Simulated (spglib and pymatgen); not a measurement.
**ScCl₃ in R-3**

Space group R-3, hexagonal axes (No. 148); a = 6.4087 Å, b = 6.4087 Å, c = 18.2511 Å, α = 90.00°, β = 90.00°, γ = 120.00°

| atom | site | symmetry | x | y | z |
|---|---|---|---|---|---|
| Sc | 6c | 3. | 0.0000 | 0.0000 | 0.3333 |
| Cl | 18f | 1 | 0.3595 | 0.0001 | 0.0775 |

Task: List all atoms of the conventional cell.

Result: 24 atoms, in fractional coordinates:

```csv
atom,x,y,z
Sc,0.0000,0.0000,0.3333
Sc,0.0000,0.0000,0.6667
Sc,0.3333,0.6667,0.0000
Sc,0.3333,0.6667,0.3333
Sc,0.6667,0.3333,0.0000
Sc,0.6667,0.3333,0.6667
Cl,0.0000,0.3595,0.0775
Cl,0.0000,0.6405,0.9225
Cl,0.0262,0.3333,0.4108
Cl,0.0262,0.6928,0.2558
Cl,0.3072,0.3333,0.2558
Cl,0.3072,0.9738,0.4108
Cl,0.3333,0.0262,0.7442
Cl,0.3333,0.3072,0.5892
Cl,0.3595,0.0000,0.0775
Cl,0.3595,0.3595,0.9225
Cl,0.6405,0.0000,0.9225
Cl,0.6405,0.6405,0.0775
Cl,0.6667,0.6928,0.4108
Cl,0.6667,0.9738,0.2558
Cl,0.6928,0.0262,0.5892
Cl,0.6928,0.6667,0.7442
Cl,0.9738,0.3072,0.7442
Cl,0.9738,0.6667,0.5892
```

Coordinates from mp-23309 of the Materials Project (computed, not measured). Analysis: spglib and pymatgen, 0.01 Å.
